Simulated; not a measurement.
Ni:
```
CELL_PARAMETERS angstrom
      0.00000     1.71218     1.71218
      1.71218     0.00000     1.71218
      1.71218     1.71218     0.00000
ATOMIC_POSITIONS crystal
  Ni 0.00000 0.00000 0.00000
```
The run is spin-polarised; directions of the spins, atom by atom: ↑.

Relaxed with LDA. Special points in fractions of this cell's reciprocal vectors: Γ (0.000, 0.000, 0.000); X (0.500, 0.000, 0.500); U (0.625, 0.250, 0.625); K (0.375, 0.375, 0.750); L (0.500, 0.500, 0.500); W (0.500, 0.250, 0.750).

**Question.** List the band energies nearest the Fermi level at X, U, K and W for both spins, for LDA in a plane-wave PAW code.

**Answer.** In eV from the Fermi level; about four levels below and three above (degenerate sets whole), none deeper than 8.9 eV; … stands for higher levels left out; points with the same levels are listed once.

| k | below | above |
|---|---|---|
| X ↑ | -4.65 -0.50 -0.36 -0.36 | … |
| U ↑ | -4.12 -2.28 -1.14 -0.65 | … |
| W ↑ | -3.37 -3.37 -1.40 -0.35 | … |
| X ↓ | -4.83 -4.11 | 0.14 0.40 0.40 |
| U ↓ | -4.00 -3.63 -1.74 -0.54 | 0.09 … |
| W ↓ | -3.80 -2.83 -2.83 -0.82 | 0.40 … |

Space group Fm-3m (fcc (Cu type)). The LDA relaxation kept the symmetry of its start. Magnetic state: ferromagnetic, chosen from 3 collinear starts compared on coarse meshes (ties went to the first, and starts can fall back to one state), not a proven ground state. Textbook magnetic order: ferromagnetic.

Potentials: the earlier of the program's two PAW sets. The files were generated under PBE; for other functionals the program regenerates the frozen cores, and for LDA and PBEsol the local potential too.
